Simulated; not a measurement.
Li2CN2 in space group I4/mmm (No. 139; N on 4e, C on 2a, Li on 4d), DFT-PBE with PAW potentials. The conduction-band minimum lies at M, with 1 equivalent valley. Second derivatives d²E/dk² of the lowest band at one valley (eV·Å²), along Cartesian directions:

```
direction  d²E/dk²
---------  -------
[100]        13.46
[010]        13.46
[001]        3.168
[110]        13.46
[101]        8.313
[011]        8.313
```

### Question
Find the principal effective masses, the density-of-states mass and the conductivity mass.

### Answer
Off-diagonal terms follow from H_xy = H[110] − (H_xx + H_yy)/2, and m*/mₑ = 7.620 eV·Å² over each eigenvalue: 0.57, 0.57, 2.4. One valley's DOS mass (m₁m₂m₃)^(1/3) = 0.92, conductivity mass 3/(Σ 1/mᵢ) = 0.76 mₑ.

### Question
What effective density of states Nc follows at 300 K for parabolic valleys?

### Answer
Nc = 2.509e19 × 1 × (0.92)^(3/2) ≈ 2.2e19 cm⁻³.

The workflow started from an entry of the Crystallography Open Database (COD). Whether it is the stable phase at ambient conditions was not checked. The PBE relaxation kept the symmetry of its start; whether a distortion lowers the energy is not shown.

Potentials: the later of the program's two PAW sets.

Edges and masses are those of Kohn–Sham bands, whose gap is no quasiparticle gap.
